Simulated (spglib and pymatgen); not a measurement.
```
LaCuSeO
1.0
    4.06951     0.00000     0.00000
    0.00000     4.06951     0.00000
    0.00000     0.00000     8.82454
La Cu Se O
2 2 2 2
Direct
  0.00000   0.50000   0.85998
  0.50000   0.00000   0.14002
  0.50000   0.50000   0.50000
  0.00000   0.00000   0.50000
  0.00000   0.50000   0.33079
  0.50000   0.00000   0.66921
  0.50000   0.50000   0.00000
  0.00000   0.00000   0.00000
```

Compute the reciprocal basis b1, b2, b3 (a_i·b_j = 2π δ_ij).

rows in 1/Å:
```
1.5440  0.0000  0.0000
0.0000  1.5440  0.0000
0.0000  0.0000  0.7120
```

Zone volume 1.697 Å⁻³.

How many irreducible k-points remain of a Γ-centred 8×8×4 mesh, with time reversal?

45 of 256.

The structure is the DFT-relaxed one (GGA, GGA+U or r2SCAN) of Materials Project entry mp-552488. Worked out with spglib and pymatgen to 0.01 Å.
